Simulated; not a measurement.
Band gaps by level of theory, and what hangs on them

A short materials screen. Gaps differ from one level of theory to the next, and quantities that depend exponentially on the gap inherit the difference many times over.

Diamond is included as a familiar case. T = 400 K, k_BT = 0.03447 eV. HSE06 is the comparison here, not the truth.

**Data**

Where the numbers come from: the PBE gap: PBE, on the PBE cell; the HSE06 gap: HSE06, on the PBE cell. For GeTe the PBE run and its cell include the D3 dispersion term.

Definitions used: opening = HSE06 − PBE; ratio = HSE06/PBE; n_i ∝ exp(−E_g/2k_BT), so decades = opening/(2k_BT ln 10); edge shift = 1239.8 nm × (1/first gap − 1/last gap).

```
crystal             PBE gap (eV)  HSE06 gap (eV)  opening (eV)  ratio  change in n_i (decades)  edge shift (nm)
------------------  ------------  --------------  ------------  -----  -----------------------  ---------------
6H-BN                       5.19            6.54         1.350   1.26                      8.5             49.3
LiH (rock salt)             2.98            3.97         0.990   1.33                      6.2              104
ZrO2 (P4₂/nmc)              4.03            5.68         1.650   1.41                     10.4             89.4
diamond, reference          4.13            5.28         1.150   1.28                      7.2             65.4
6H-CdSe                     0.51            1.44         0.930   2.82                      5.9             1570
GeTe (R3m)                  0.55            0.83         0.280   1.51                      1.8              760
```

Model phases, started by placing the elements on a structure type or from a typed cell, with no claim that they are known: 6H-BN; 6H-CdSe. The diamond cell was reached by relaxing carbon from a generated β-Sn-type cell. Of the phases: diamond is metastable against graphite at zero pressure. Over 15 meV/atom above the lowest phase of their formula at hand: 6H-BN (65 meV/atom against layered BN, r²SCAN without a dispersion term), ZrO2 (27 meV/atom, r²SCAN). Known as high-temperature phases, here as static cells: ZrO2. Spin–orbit coupling is left out unless named; in separate runs it moves the gap by 6H-CdSe −0.12 eV (r²SCAN), GeTe −0.14 eV (PBE); it moves the gap of ZrO2 by under 0.05 eV.

**Worked example**

For LiH, step by step:

1. gap opening: 3.97 − 2.98 = 0.990 eV
2. ratio: 3.97/2.98 = 1.33
3. change in n_i: 0.990/(2 × 0.03447 × 2.3026) = 6.2 decades
4. edge shift: 1239.8/2.98 − 1239.8/3.97 = 104 nm

**Result**

In order of gap opening, highest first: ZrO2 (1.650 ± 0.099), 6H-BN (1.350 ± 0.099), diamond (1.150 ± 0.099), LiH (0.990 ± 0.099) ≈ 6H-CdSe (0.930 ± 0.099), GeTe (0.280 ± 0.099). The ± follows from allowances picked for this note (PBE gap 0.07 eV, HSE06 gap 0.07 eV), carried to first order and added in quadrature; ≈ joins neighbours closer than their two ± added in quadrature.

Gap opening rises with the PBE gap in these rows (rank correlation 0.77 over 6 rows). The usual reason: non-local exchange lowers compact filled states most, and wide-gap crystals tend to have the more compact states at the valence top.

**Caveats**

All gaps of a row belong to one cell; the dearer levels use coarser meshes. Where several phases of a formula are at hand, those over 0.1 eV/atom above the lowest were not drawn (by r²SCAN where it compared them, else by the largest value; a layered or molecular lowest phase counts only with a dispersion term); other phases could lie lower still. Crystals of Pb, Bi, Tl or Hg, those whose gap spin–orbit coupling moves by over 0.3 eV, and those of Te, I or Sb with no such test at hand were not drawn. The rows are a sample and no shortlist: familiar crystals first, some related and some not, whatever their agreement with measurement; tables with many equal figures were not kept. Limits of the draw: first gap over 0.2 eV; no magnets, V to Ni, Ru, Rh, Os or Ir; no unfamiliar magnets, and cubic perovskites only if shown or known to be stable. As a rule kept out of such tables: 4f compounds, open-shell compounds run without a Hubbard term, cells found unstable in the tests at hand, cells close to a higher symmetry, and runs set to a pressure or over 12 % in volume from the crystal's fullest run.
